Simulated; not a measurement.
MnSi:
```
MnSi
1.0
    4.46975     0.00000     0.00000
    0.00000     4.46975     0.00000
    0.00000     0.00000     4.46975
Mn Si
4 4
Direct
  0.36297   0.13703   0.86297
  0.13703   0.86297   0.36297
  0.86297   0.36297   0.13703
  0.63703   0.63703   0.63703
  0.65459   0.84541   0.15459
  0.84541   0.15459   0.65459
  0.15459   0.65459   0.84541
  0.34541   0.34541   0.34541
```
The run started spin-polarised and ended ferromagnetic.

Relaxed with PBEsol. Special points in fractions of this cell's reciprocal vectors: Γ (0.000, 0.000, 0.000); X (0.000, 0.500, 0.000); M (0.500, 0.500, 0.000); R (0.500, 0.500, 0.500); X1 (0.500, 0.000, 0.000).

Q: List the band energies nearest the Fermi level at these points for plane-wave PAW PBEsol.

A: In eV from the Fermi level; about four levels below and three above (degenerate sets whole), none deeper than 8.9 eV; points with the same levels are listed once.

```json
[
 {"k": "Γ ↑", "below": "-0.26 -0.26 -0.26 -0.17 -0.17", "above": "0.91 0.91 0.91"},
 {"k": "X ↑", "below": "-1.24 -1.24 -0.50 -0.50", "above": "0.01 0.01 0.39 0.39"},
 {"k": "M ↑", "below": "-0.99 -0.99 -0.46 -0.46", "above": "0.88 0.88 1.46 1.46"},
 {"k": "R ↑", "below": "-0.60 -0.60 -0.60 -0.60", "above": "0.71 0.71 0.71 0.71"},
 {"k": "Γ ↓", "below": "-1.99 -1.99 -1.99 -1.48 -1.48 -1.48", "above": "0.64 0.64 0.64"},
 {"k": "X ↓", "below": "-1.27 -1.27 -0.48 -0.48", "above": "0.56 0.56 0.91 0.91"},
 {"k": "M ↓", "below": "-0.57 -0.57 -0.30 -0.30", "above": "0.57 0.57 1.52 1.52"},
 {"k": "R ↓", "below": "-2.00 -2.00 -2.00 -2.00", "above": "0.03 0.03 0.03 0.03"}
]
```

Space group P2_13. Symmetry was held in the PBEsol relaxation. Spin order of the final state: ferromagnetic, chosen from 4 collinear starts compared on coarse meshes (ties went to the first, and starts can fall back to one state), not a proven ground state. Textbook magnetic order: helical.

Potentials: the later of the program's two PAW sets.
